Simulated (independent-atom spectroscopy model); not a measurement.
X-ray reflectivity of SnO₂ / GaAs

Model calculation of the specular X-ray reflectivity by Parratt recursion with Névot-Croce roughness and Henke factors; no beam divergence or background; θ is the grazing angle of incidence, not 2θ. Photon energy 17479.3 eV; layers from the top.

| layer | density (g/cm³) | thickness (nm) | roughness of its top (nm) |
| --- | --- | --- | --- |
| SnO₂ | 5.99 | 23.7 | 0.1 |
| GaAs | 5.32 | substrate | 0.72 |

(θ (°), log₁₀ R): (0.070, -0.01), (0.090, -0.01), (0.110, -0.02), (0.130, -0.03), (0.150, -0.13), (0.170, -0.94), (0.190, -1.13), (0.210, -1.46), (0.230, -1.77), (0.250, -1.82), (0.270, -2.00), (0.290, -2.26), (0.310, -2.34), (0.330, -2.38), (0.350, -2.55), (0.370, -2.74), (0.390, -2.77), (0.410, -2.81), (0.430, -2.95), (0.450, -3.10), (0.470, -3.12), (0.490, -3.15), (0.510, -3.27), (0.530, -3.39), (0.550, -3.42), (0.570, -3.44), (0.590, -3.53), (0.610, -3.64), (0.630, -3.67), (0.650, -3.69), (0.670, -3.76), (0.690, -3.85), (0.710, -3.89), (0.730, -3.91), (0.750, -3.96), (0.770, -4.04), (0.790, -4.09), (0.810, -4.11), (0.830, -4.15), (0.850, -4.21), (0.870, -4.26), (0.890, -4.29), (0.910, -4.32), (0.930, -4.37), (0.950, -4.42), (0.970, -4.45), (0.990, -4.48), (1.010, -4.52), (1.030, -4.56), (1.050, -4.60)

The reflectivity stays below one half from 0.17° on. Away from its ends the grid shows no minima deeper than 0.02 in log₁₀ R, and log₁₀ R is -4.6 at 1.05°.
